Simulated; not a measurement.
MgO:
```xyz
2
Lattice="0.0000 2.1075 2.1075 2.1075 0.0000 2.1075 2.1075 2.1075 0.0000" Properties=species:S:1:pos:R:3 pbc="T T T"
Mg     0.0000     0.0000     0.0000
O      2.1075     2.1075     2.1075
```

Cartesian axes are those of the cell as given.

Problem. Give the high-frequency dielectric tensor and the Born effective charge tensors of the independent atoms from DFPT, the unnamed program at the PBEsol level (PAW).

Solution. 
ε∞:
```
3.24  0.00  0.00
0.00  3.24  0.00
0.00  0.00  3.24
```
Z* of atom 1 (Mg), rows: field, columns: displacement, in e:
```
1.98  0.00  0.00
0.00  1.98  0.00
0.00  0.00  1.98
```
Z* of atom 2 (O), rows: field, columns: displacement, in e:
```
-1.98   0.00   0.00
 0.00  -1.98   0.00
 0.00   0.00  -1.98
```

Space group Fm-3m (rock salt). Symmetry was held in the PBEsol relaxation. The volume moved by -16 % from the start of the relaxation.

Potentials: the earlier of the program's two PAW sets. The files were generated under PBE; for other functionals the program regenerates the frozen cores, and for LDA and PBEsol the local potential too.
